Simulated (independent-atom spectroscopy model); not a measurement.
Calculated thin-foil intensities (RBEB ionisation, xraylib yields and rates) for an ideal detector. Only a fixed set of main lines is modelled (Kα, Kβ; from Sc Lℓ, Lη, Lα, Lβ1-4,6,15, Lγ1-3; from Gd Mα and Mβ, which are rough), and Siegbahn partners within 80 eV are merged at their weighted mean. Lines under 0.5 % are left out. Conditions: 80 keV beam, spectrum up to 40 keV.

Problem. Which composition gives this spectrum?

| energy (keV) | relative intensity |
| --- | --- |
| 1.522 | 100.0 |
| 1.570 | 25.8 |
| 3.188 | 1.7 |
| 3.437 | 0.55 |
| 3.604 | 44.7 |
| 3.844 | 19.4 |
| 3.915 | 7.4 |
| 4.101 | 5.6 |
| 4.349 | 2.5 |
| 4.600 | 1.5 |
| 6.545 | 2.2 |
| 7.411 | 49.9 |
| 7.580 | 0.55 |
| 8.313 | 4.0 |
| 8.402 | 20.5 |
| 8.456 | 0.52 |
| 8.537 | 5.3 |
| 8.757 | 8.5 |
| 9.780 | 3.6 |
| 10.121 | 2.3 |
| 26.111 | 2.3 |
| 26.359 | 4.2 |
| 29.710 | 1.2 |

In this model the signal per atom, relative to the largest, is 1.00 for the peak at 1.522, 0.595 for the peak at 3.604.

A. YbSb
B. YbSb₂
C. Yb₂Sb
D. Yb₄Sb₃

Solution. D. Assignments: 1.522 Yb Mα1,2, 1.570 Yb Mβ, 3.188 Sb Lℓ, 3.437 Sb Lη, 3.604 Sb Lα1,2, 3.844 Sb Lβ1, 3.915 Sb Lβ3,4, 4.101 Sb Lβ2,15, 4.349 Sb Lγ1, 4.600 Sb Lγ2,3, 6.545 Yb Lℓ, 7.411 Yb Lα1,2, 7.580 Yb Lη, 8.313 Yb Lβ4, 8.402 Yb Lβ1, 8.456 Yb Lβ6, 8.537 Yb Lβ3, 8.757 Yb Lβ2,15, 9.780 Yb Lγ1, 10.121 Yb Lγ2,3, 26.111 Sb Kα2, 26.359 Sb Kα1, 29.710 Sb Kβ1,3. Intensity over signal per atom gives Yb 100.0/1.00 ≈ 100, Sb 44.7/0.595 ≈ 75, in the ratio 4 : 3.
